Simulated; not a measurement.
Relaxed hypothetical Hf (diamond):

```xyz
4
Lattice="0.0000 6.5446 6.5446 3.2723 3.2723 6.5446 3.2723 3.2723 0.0000" Properties=species:S:1:pos:R:3 pbc="T T T"
Hf     1.6361     1.6361     1.6361
Hf     1.6361     4.9084     4.9084
Hf     0.0000     0.0000     0.0000
Hf     0.0000     3.2723     3.2723
```

A phonon eigenvector at X = (0.5, 0.5, 0.0) is frozen into this cell: atom i moves by Q times the vector below, so Q is the largest atomic displacement, in Å. The cell is held. It is one choice among 2 degenerate patterns. (q is in reciprocal vectors of the primitive cell; the cell shown is doubled to hold the pattern.)

```csv
atom,x,y,z
Hf1,0.000,1.000,0.000
Hf2,0.000,-1.000,0.000
Hf3,1.000,0.000,0.000
Hf4,-1.000,0.000,0.000
```

Computed with PBE (plane waves to 420 eV, PAW, scalar-relativistic). k mesh 12×12×12 (Γ-centred), Fermi-Dirac smearing 0.05 eV. E stands for the smeared free energy. With partly filled bands, energies and forces of such displacements shift with the k mesh and the smearing. Hf is run without spin polarisation. Hf was placed on the diamond prototype; in this space group it isn't among the measured cells at hand, so it is a hypothetical phase, unless it forms under other conditions; the measured ambient cells at hand have space group No. 194. Hf was relaxed with its symmetry unable to fall. Spin-orbit coupling is left out, though Hf is heavy. The zero of ΔE is the undisplaced structure. The last digit holds for this mesh only.

```
Q (Å)   ΔE (meV/cell)
------  -------------
-0.660        -3239.4
-0.550        -2587.3
-0.440        -1882.2
-0.330       withheld
-0.220         -570.3
-0.110         -147.0
0.000             0.0
0.110          -147.0
0.220          -570.3
0.330        withheld
0.440         -1882.2
0.550         -2587.3
0.660         -3239.4
```

Question: Fit an even polynomial form (powers 2, 4, 6) to the given rows and predict ΔE at Q = -0.330.

Answer: Least squares on the 11 given rows: ΔE = (-12470)·Q² + (16200)·Q⁴ + (-10650)·Q⁶, in meV/cell with Q in Å; root-mean-square residual 2.24 meV/cell. At -0.330 the fit gives -1179.6 meV/cell; the calculation gives -1184.0 meV/cell, so the interpolation is off by 4.4 (+0.4 %). The quadratic term alone would give -1358.0 meV/cell: it is negative, as the undisplaced cell is unstable along this move.

(For displaced atoms, the force is minus the slope of the energy, and its curvature is a force constant, which sets phonon frequencies.)
